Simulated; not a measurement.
Input:

ZnGa3N3O:
```xyz
8
Lattice="3.2197 0.0000 0.0000 -1.6099 2.7883 0.0000 0.0000 0.0000 10.5023" Properties=species:S:1:pos:R:3 pbc="T T T"
Ga     1.6099     0.9294     0.0664
N      1.6099     0.9294     1.9765
Ga     0.0000     0.0000     2.6722
N      0.0000     0.0000     4.5784
Ga     1.6099     0.9294     5.2798
N      1.6099     0.9294     7.1991
Zn     0.0000     0.0000     7.6172
O      0.0000     0.0000     9.9912
```

This is the PBEsol-relaxed structure.

Q: All from DFT-PBEsol with PAW potentials, unless another level is named. Predict the electronic character.

A: metallic (no gap).

Q: Give the formation energy from the elements (no fitted shifts).

A: -0.62 eV/atom.

Q: Give the density of states at the Fermi level.

A: 0.09 states/eV per atom (mean over ±0.08 eV).

Q: Next, the gap with spin–orbit coupling?

A: none (metallic).

Space group P3m1. The start of the workflow was typed in or built on a structure type; neither database checked (COD, Materials Project) lists it. Whether it is the stable phase at ambient conditions was not checked. Symmetry was held in the PBEsol relaxation; whether a distortion lowers the energy is not shown. The references are the lowest solids computed at this level, not always the standard phases (solids in place of the gases). Spin–orbit coupling is left out wherever it is not named.

Potentials: the earlier of the program's two PAW sets. The files were generated under PBE; for other functionals the program regenerates the frozen cores, and for LDA and PBEsol the local potential too.
